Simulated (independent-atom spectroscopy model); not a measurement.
# Electron backscattering and penetration of Hf₅Sc₅Ge₆

Material: Hf₅Sc₅Ge₆, density 8.295 g/cm³ (from a DFT-relaxed cell). Monte Carlo simulation with 6000 electron tracks, free-atom Dirac elastic cross sections and the Joy-Luo stopping power; no straggling, secondaries or channelling.

Beam tilt 0° from the normal.

| beam (keV) | backscatter coefficient | mean exit energy / beam energy | depth holding 99 % of tracks (nm) | median deposition depth (nm) | radius holding 90 % of exits (nm) |
| --- | --- | --- | --- | --- | --- |
| 3 | 0.38 | 0.71 | 67 | 19 | 32 |
| 7 | 0.39 | 0.73 | 230 | 67 | 110 |
| 30 | 0.41 | 0.75 | 2200 | 660 | 1200 |

Run: 1.4 s of CPU time on 1 thread of Intel(R) Xeon(R) Processor @ 2.60GHz (shared host), peak memory 0.87 GiB.
